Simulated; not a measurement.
fluorite-structured PaN2

Level of theory: DFT, PBEsol, scalar-relativistic, collinear spin; plane waves to 420 eV with PAW datasets, Γ-centred 10×10×10 mesh, 0.05 eV Gaussian smearing; PAW files: the program's generated set soft_2.

```
Pa N
1.0
     0.00000    2.68633    2.68633
     2.68633    0.00000    2.68633
     2.68633    2.68633    0.00000
Pa N
1 2
Direct
  0.00000 0.00000 0.00000
  0.25000 0.25000 0.25000
  0.75000 0.75000 0.75000
```

The cell came from substitution into a structure type; whether the compound takes it is for experiment to say.

Magnetic state: non-magnetic, site spin moments none.

The run above is the reference. The same cell was run again with other input settings; several of them aren't fit for production, so the rows show the settings' effect and aren't properties of the material.

| keys changed | outcome | ΔE (meV/atom) | P (GPa) | gap on the mesh (eV) | cell moment (μB) | largest force component (eV/Å) | SCF iterations | rough core-seconds | new warnings |
| --- | --- | --- | --- | --- | --- | --- | --- | --- | --- |
| none (reference) | converged | 0.0 | 0.0 | metal | 0.00 | 0.000 | – | – | – |
| hamiltonian.hubbard: {"sites": [{"species": "Pa", "l": "f", "u_eff": 3.0}], "double_counting": "amf"}; kpoints.mp_grid.grid: [10, 10, 10] → [7, 7, 7] | converged | – | 0.4 | metal | 0.30 | 0.000 | 19 | 9 | filled band counts differ across k points |
| basis.xc_grid: 3 | converged | 0.0 | 0.0 | metal | 0.00 | 0.000 | 13 | 9 | given moment on shells |
| scf.mixing.algorithm: "anderson"; scf.mixing.beta: 0.7 | converged | 0.0 | 0.0 | metal | 0.00 | 0.000 | 14 | 9 | given moment on shells; stability check not made |

These changes also left energy (to 0.1 meV/atom), pressure, gap, moment and forces as in the reference: scf.lower_state_search: "light"; scf.mixing.preconditioner: "none".

ΔE is the energy with the smearing extrapolated to zero. It is left out where the change alters the Hamiltonian or the spin treatment. The varied runs start from atomic densities (corrected by the program's trained start where that serves), with the default search for lower states unless a row changes it.

(1) What happens with these changes: scf.occupations.width: 0.05 → null; scf.occupations.method: "gaussian" → "tetrahedron_uncorrected"; basis.xc_grid: 2; scf.mixing.algorithm: "msr1"; scf.mixing.beta: 0.5?

Answer:

(1) outcome converged, ΔE (meV/atom) 8.6, P (GPa) 0.2, gap on the mesh (eV) metal, cell moment (μB) 0.00, largest force component (eV/Å) 0.000, SCF iterations 20, rough core-seconds 11, new warnings band table not solved further.

Of the reference: Spin–orbit coupling, which matters for such heavy elements, is left out. The starting moments died out; a magnetic state reached from other starts isn't excluded.

Hardware used for the timed runs behind this: 4 threads of Intel Xeon Platinum 8488C (Sapphire Rapids). The hosts were shared with other jobs. The program was a development build.
